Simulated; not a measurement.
A distorted cell of SnSe (rock salt):

```
SnSe
1.0
    2.08673     1.20477     3.40686
   -2.08673     1.20477     3.40686
    0.00000    -2.40954     3.40686
Sn Se
1 1
Direct
  0.50000   0.50000   0.50000
  0.00000   0.00000   0.00000
```

Computed with PBEsol (plane waves to 420 eV, PAW, scalar-relativistic). k mesh 10×10×10 (Γ-centred), Fermi-Dirac smearing 0.05 eV. The energy includes the smearing's −TS. Stress and pressure are positive under compression. SnSe was relaxed with its symmetry unable to fall. The relaxation of SnSe began in P3_121 and ended in this group. This is one of several known forms of SnSe; the measured ambient cells at hand have space group No. 62.

### Question
What is the stress tensor (GPa)?

### Answer
```
   1.42     0.00     0.00
   0.00     1.42     0.00
   0.00     0.00     1.43
```
The pressure, a third of the trace, is 1.42 GPa.

### Question
It is the relaxed cell scaled evenly to V/V₀ = 0.976, atoms relaxed where free. What is its energy relative to the relaxed cell?

### Answer
2.7 meV/atom.

(A scan under strain: stresses follow from slopes of the energy per volume, elastic moduli from its curvatures.)
